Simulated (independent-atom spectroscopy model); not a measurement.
## Simulated characterisation of Tb₄C₅

Density 7.911 g/cm³ (from a DFT-relaxed cell); formula mass 696 g/mol; mass fractions Tb 91.4 %, C 8.6 %.

**Microprobe k-ratios.** k-ratios are calculated against notional pure-element standards by Monte Carlo with 8000 tracks; absorption is included, secondary fluorescence is not, and H to Be give no line. Absorption of lines under 1 keV comes from tables that are poor there, so their k-ratios are uncertain by tens of per cent; lines near an edge of the matrix are ill-defined too.

Beam 15 keV at normal incidence, take-off angle 40°.

| line | mass share (%) | k-ratio | k / mass fraction | escaping fraction | mean depth (nm) |
| --- | --- | --- | --- | --- | --- |
| Tb Lα | 91.4 | 0.860 | 0.94 | 0.96 | 160 |
| C Kα | 8.6 | 0.0429 | 0.50 | 0.15 | 250 |

**Electron backscattering and penetration.** Simulated by single-scattering Monte Carlo in a thick homogeneous target (6000 tracks per energy, so values carry statistical noise): Dirac partial-wave elastic cross sections of free atoms and continuous slowing down by the Joy-Luo formula, without straggling or secondary electrons. Tracks are followed down to 3 % of the beam energy or 100 eV, whichever is larger.

Beam tilt 0° from the normal.

```csv
beam (keV),backscatter coefficient,mean exit energy / beam energy,depth holding 99 % of tracks (nm),median deposition depth (nm),radius holding 90 % of exits (nm)
3,0.39,0.73,74,21,32
5,0.39,0.73,150,44,71
7,0.41,0.73,240,72,120
```

Of two timed runs behind this (inputs of 18 atoms), the shorter took 0.34 s of wall time and the longer 0.47 s, on one thread of Intel Xeon at 2.6 GHz (Ice Lake). The hosts were shared with other jobs, which can slow a run.
